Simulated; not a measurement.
InI (space group Cmcm)

```yaml
crystal:
  lattice:
    - [2.37114, -6.23074, 0.00000]
    - [2.37114, 6.23074, 0.00000]
    - [0.00000, 0.00000, 4.68671]
  atoms:
    - { symbol: In, position: [0.40219, 0.59781, 0.75000] }
    - { symbol: In, position: [0.59781, 0.40219, 0.25000] }
    - { symbol: I, position: [0.14513, 0.85487, 0.75000] }
    - { symbol: I, position: [0.85487, 0.14513, 0.25000] }
```

The slice is a (010) plane (indices of the conventional cell) through the point (0.402, 0.598, 0.750) (fractional), spanned by u = [001] and v = [110] in vectors of this cell: u (4.69 Å) and v (4.74 Å, at 90° to u). It covers one period; positions are fractions (u, v).

The numbers are results of PBEsol (plane waves to 420 eV, PAW, scalar-relativistic), not measurements. k mesh 8×8×7. Near the nuclei the fields are pseudised (PAW); where an atom keeps semicore shells as valence, they peak there. InI was relaxed with its symmetry unable to fall. Spin-orbit coupling is left out, though I is heavy.

Three fields on this plane, each scaled to ten steps between its own extremes (0 low, 9 high; the total valence density on a logarithmic scale, the potential cut 8 eV below its top; x marks points blanked near nuclei; v = 0 in the bottom row):

Map A
```
|xxxxx64211011246xxxx|
|xxxx8643211123468xxx|
|xxx975433333334579xx|
|xx87544445554444578x|
|66554456677766544556|
|44444567899987654444|
|222346789xxx98764322|
|11234689xxxxx9864321|
|0013579xxxxxxx975310|
|0013579xxxxxxx975310|
|0013579xxxxxxx975310|
|11234689xxxxx9864321|
|222346789xxx98764322|
|44444567899987654444|
|66554456677766544556|
|xx87544445554444578x|
|xxx975433333334579xx|
|xxxx8643211123468xxx|
|xxxxx64211011246xxxx|
|xxxxx74210001247xxxx|
```

Map B
```
|xxxxx15799999751xxxx|
|xxxx0268999998620xxx|
|xxx004788999887400xx|
|xx00467887778876400x|
|01346777544457776431|
|55677764000004677765|
|888887400xxx00478888|
|99998500xxxxx0058999|
|9999740xxxxxxx047999|
|9999740xxxxxxx047999|
|9999740xxxxxxx047999|
|99998500xxxxx0058999|
|888887400xxx00478888|
|55677764000004677765|
|01346777544457776431|
|xx00467887778876400x|
|xxx004788999887400xx|
|xxxx0268999998620xxx|
|xxxxx15799999751xxxx|
|xxxxx05799999750xxxx|
```

Map C
```
|xxxxx32100000123xxxx|
|xxxx3321000001233xxx|
|xxx332112333211233xx|
|xx32222356765322223x|
|33222247899987422223|
|22212479999999742122|
|111147999xxx99974111|
|00126999xxxxx9996210|
|0014799xxxxxxx997410|
|0014899xxxxxxx998410|
|0014799xxxxxxx997410|
|00126999xxxxx9996210|
|111147999xxx99974111|
|22212479999999742122|
|33222247899987422223|
|xx32222356765322223x|
|xxx332112333211233xx|
|xxxx3321000001233xxx|
|xxxxx32100000123xxxx|
|xxxxx33100000133xxxx|
```

Q: Assign the maps to these fields: electron localisation function (ELF); valence electron density; electrostatic potential energy of an electron, from the cell's mean.

A: A is the valence electron density; B is the electrostatic potential energy of an electron, from the cell's mean; C is the electron localisation function (ELF).
